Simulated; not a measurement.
hypothetical BeTe (rock salt)

```yaml
crystal:
  lattice:
    - [0.00000, 2.68504, 2.68504]
    - [2.68504, 0.00000, 2.68504]
    - [2.68504, 2.68504, 0.00000]
  atoms:
    - { symbol: Te, position: [0.00000, 0.00000, 0.00000] }
    - { symbol: Be, position: [0.50000, 0.50000, 0.50000] }
```

This relaxed cell (volume V₀) is scaled evenly in all directions, its shape held. Symmetry pins the atoms to their sites.

The numbers are results of r2SCAN (plane waves to 500 eV, PAW, scalar-relativistic), not measurements. k mesh 16×16×16 (Γ-centred), Fermi-Dirac smearing 0.05 eV. E stands for the smeared free energy. Compression counts positive. BeTe was placed on the rocksalt prototype; in this space group it isn't among the measured cells at hand, so it is a hypothetical phase, unless it forms under other conditions; the measured ambient cells at hand have space group No. 216. BeTe was relaxed with its symmetry unable to fall. Spin-orbit coupling is left out, though Te is heavy. ΔE is measured from the relaxed starting cell. The last digit holds for this mesh only.

```
V (Å³/atom)  ΔE (meV/atom)
-----------  -------------
16.260               140.8
16.777            withheld
17.293                56.6
17.809                30.4
18.325                12.9
18.841                 3.1
19.358                 0.0
19.874                 2.7
20.390                10.6
20.906                22.9
21.423                39.1
21.939                58.7
22.455                81.3
```

### Question
Fit a third-order Birch-Murnaghan form (E₀, V₀, B₀, B₀′ free) to the given rows and predict ΔE at V = 16.777.

### Answer
Least squares on the 12 given rows: ΔE = E₀ + (9V₀B₀/16)·y²·[2 + (B₀′ − 4)y], y = (V₀/V)^(2/3) − 1, with V₀ = 19.363 Å³/atom, B₀ = 67.74 GPa (160.2 GPa = 1 eV/Å³; the term in eV is multiplied by 1000), B₀′ = 4.04, E₀ = 0.02 meV/atom; root-mean-square residual 0.03 meV/atom. At 16.777 the fit gives 92.8 meV/atom; the calculation gives 92.9 meV/atom, so the interpolation is off by -0.1 (-0.1 %). For the pressure the fit gives 13.0 GPa against the computed 13.0 GPa.

(A scan under strain: stresses follow from slopes of the energy per volume, elastic moduli from its curvatures.)
